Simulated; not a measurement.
## A decomposition energy, worked out: SiB4W

Computed with an electronic-structure code, DFT PBE, scalar-relativistic, plane waves, PAW. All cells share a 420 eV cutoff and Γ-centred k meshes spaced at most about 0.3 Å⁻¹ (about 0.25 or finer for metals, 2π included). No spin polarisation.

The zero of energy is the elements' standard structures at the same level; no fitted shifts are applied.

All energies are static (0 K, no zero-point motion). Spin–orbit coupling, which can matter for W, is left out.

A trial structure of SiB4W (reached from: TiCrB4 type (P6/mmm); relaxed: space group P6/mmm (No. 191), a = 2.997 Å, c = 6.995 Å) has a formation energy of 0.214 eV/atom. It holds B–B nets (shortest 1.73 Å). At its composition the lowest mixture among the elements and 12 reference phases computed alike (others may be missing) consists of these:

```json
{"phase": "SiB3 (Imma)", "source": "Materials Project", "ΔE_f (eV/atom)": "-0.040"}
{"phase": "B2W (P6_3/mmc)", "source": "Materials Project", "ΔE_f (eV/atom)": "-0.338"}
{"phase": "Si2W (I4/mmm)", "source": "Materials Project", "ΔE_f (eV/atom)": "-0.339"}
```

**Question.** Write the balanced decomposition and find its energy per atom, per formula unit and per mole of formula units.

**Answer.** Balancing Si, B and W gives 8 SiB4W → 6 SiB3 + 7 B2W + Si2W. The left side holds 48 atoms, and the products take 24/48 (SiB3), 21/48 (B2W) and 3/48 (Si2W) of them. The mixture therefore lies at 24/48 × (-0.040) + 21/48 × (-0.338) + 3/48 × (-0.339) = -0.189 eV/atom. The reaction energy is -0.189 − (0.214) = -0.403 eV/atom. Times 6 atoms that is -2.418 eV per SiB4W, and times 96.485 it is -233 kJ per mole of SiB4W. Decomposition is downhill, so the trial structure is unstable against this mixture.
